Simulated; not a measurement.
Nb2GeB2:
```yaml
crystal:
  lattice:
    - [3.17848, 0.00000, 0.00000]
    - [-1.58924, 2.75264, 0.00000]
    - [0.00000, 0.00000, 7.06755]
  atoms:
    - { symbol: Nb, position: [0.33333, 0.66667, 0.72055] }
    - { symbol: Nb, position: [0.33333, 0.66667, 0.27945] }
    - { symbol: Ge, position: [0.00000, 0.00000, 0.00000] }
    - { symbol: B, position: [0.00000, 0.00000, 0.50000] }
    - { symbol: B, position: [0.66667, 0.33333, 0.50000] }
```

Relaxed with r²SCAN. Special points in fractions of this cell's reciprocal vectors: Γ (0.000, 0.000, 0.000); M (0.500, 0.000, 0.000); K (0.333, 0.333, 0.000); A (0.000, 0.000, 0.500); L (0.500, 0.000, 0.500); H (0.333, 0.333, 0.500).

### Question
List the band energies nearest the Fermi level at these points for plane-wave PAW r²SCAN.

### Answer
In eV from the Fermi level; about four levels below and three above (degenerate sets whole), none deeper than 8.9 eV; points with the same levels are listed once.

| k | below | above |
|---|---|---|
| Γ | -0.91 -0.91 -0.32 -0.32 | 1.71 1.94 1.94 |
| M | -4.86 -3.89 -3.25 -1.92 | 0.81 1.12 2.49 |
| K | -3.47 -3.09 -2.87 -0.79 | 0.93 1.09 2.37 |
| A | -0.70 -0.70 -0.62 -0.62 | 1.17 1.40 1.40 |
| L | -3.58 -3.46 -2.14 -0.45 | 1.59 3.03 3.12 |
| H | -3.51 -3.47 -3.42 -1.35 | 1.54 2.71 3.05 |

Space group P-6m2. The start of the workflow was typed in or built on a structure type; neither database checked (COD, Materials Project) lists it. Its standing as an ambient phase is unchecked. The cell was relaxed with r²SCAN under the symmetry of its start; whether a distortion lowers the energy is not shown. The run is not spin-polarised. Scalar-relativistic: spin–orbit coupling is off unless named, which matters more the heavier the elements.

Potentials: the earlier of the program's two PAW sets. The files were generated under PBE; for other functionals the program regenerates the frozen cores, and for LDA and PBEsol the local potential too.
